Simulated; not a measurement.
**antiNiAs-structured AcTe**

Computed with an electronic-structure code (plane waves, PAW, 600 eV cutoff): PBEsol, scalar-relativistic, no spin polarisation, 8×8×4 k-mesh, Gaussian smearing of 0.05 eV; PAW files: the program's generated set soft_2.

```cif
data_structure
_symmetry_space_group_name_H-M 'P6_3/mmc'
_symmetry_Int_Tables_number 194
_cell_length_a 4.5381
_cell_length_b 4.5381
_cell_length_c 8.0859
_cell_angle_alpha 90.000
_cell_angle_beta 90.000
_cell_angle_gamma 120.000
_cell_volume 144.21
loop_
_atom_site_label
_atom_site_type_symbol
_atom_site_symmetry_multiplicity
_atom_site_Wyckoff_symbol
_atom_site_fract_x
_atom_site_fract_y
_atom_site_fract_z
_atom_site_occupancy
Ac1 Ac 2 c 0.33333 0.66667 0.25000 1
Te1 Te 2 a 0.00000 0.00000 0.00000 1
```

The cell came from substitution into a structure type; whether the compound takes it is for experiment to say.

The cell above was scaled in volume, and shape and atoms were relaxed at each volume within its symmetry. Energies are counted from the cell above.

```
V (Å³/atom)  ΔE (meV/atom)  P (GPa)
      34.61              ?        ?
      35.33            2.5      1.2
      36.05            0.0      0.1
      36.77            2.2     -1.0
      37.49            8.8     -2.0
```

(1) Fill in the withheld row.

(2) What do the points give for the equilibrium volume, the bulk modulus and its pressure derivative (third-order Birch–Murnaghan)?

Answers:

(1) ΔE (meV/atom): 10.6, P (GPa): 2.5.

(2) V0 = 36.07 Å³/atom, B0 = 54 GPa, B0′ isn't fixed: the energies give 4.4, and a fit of the pressures differs by over 0.35.

B0·V0 = 54.0 GPa × 36.07 Å³ = 12.15 eV/atom sets the scale: near the minimum ΔE ≈ ½ B0 V0 x², with x = V/V0 − 1, and a pressure of 0.5 GPa squeezes the volume by about 1 %. At the ends of the curve: x = −4.0 % predicts 9.9 meV/atom and the run gives 10.6; x = +4.0 % predicts 9.5 meV/atom and the run gives 8.8. Compression costs more and expansion less than the parabola says, since the crystal stiffens as it shrinks; B0′ measures that.

These numbers lack spin–orbit coupling. The run is a metal.

Wall time of the runs with 4 atoms in the input, where recorded: PBEsol fixed-volume relaxation (4 runs), 14 to 25 s each; PBEsol single point, 37 s. They ran on 4 threads of Arm Neoverse V1. Launch command: `dft run input.yaml --threads 4 --pin off --max-ram 4096MiB --backend cpu --events-out ev --progress --plain --runs-dir out`. This isn't a like-for-like benchmark. The hosts were shared, and the program was a development build.
